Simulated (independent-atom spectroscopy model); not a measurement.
## X-ray reflectivity of Sn / Si

Calculated: specular X-ray reflectivity by Parratt recursion with Névot-Croce roughness and Henke factors; no beam divergence or background; θ is the grazing angle of incidence, not 2θ. Photon energy 6930.3 eV; layers from the top.

```
layer  density (g/cm³)  thickness (nm)  roughness of its top (nm)
   Sn             7.22            2.74                       0.62
   Si             2.33       substrate                       0.24
```

(θ (°), log₁₀ R): (0.100, -0.03), (0.150, -0.06), (0.200, -0.09), (0.250, -0.16), (0.300, -0.65), (0.350, -0.88), (0.400, -1.06), (0.450, -1.20), (0.500, -1.33), (0.550, -1.45), (0.600, -1.56), (0.650, -1.67), (0.700, -1.77), (0.750, -1.87), (0.800, -1.97), (0.850, -2.08), (0.900, -2.18), (0.950, -2.28), (1.000, -2.38), (1.050, -2.49), (1.100, -2.60), (1.150, -2.71), (1.200, -2.83), (1.250, -2.95), (1.300, -3.08), (1.350, -3.21), (1.400, -3.35), (1.450, -3.49), (1.500, -3.65), (1.550, -3.82), (1.600, -4.00), (1.650, -4.20), (1.700, -4.42), (1.750, -4.66), (1.800, -4.93), (1.850, -5.19), (1.900, -5.36), (1.950, -5.37), (2.000, -5.26), (2.050, -5.14), (2.100, -5.03), (2.150, -4.95), (2.200, -4.89), (2.250, -4.85), (2.300, -4.82), (2.350, -4.81), (2.400, -4.80), (2.450, -4.81), (2.500, -4.83), (2.550, -4.85), (2.600, -4.88), (2.650, -4.91), (2.700, -4.95), (2.750, -4.99), (2.800, -5.04), (2.850, -5.09), (2.900, -5.14), (2.950, -5.20), (3.000, -5.26), (3.050, -5.32)

The reflectivity stays below one half from 0.3° on. Away from its ends the grid shows 1 minimum deeper than 0.02 in log₁₀ R, and log₁₀ R is -5.3 at 3.05°.
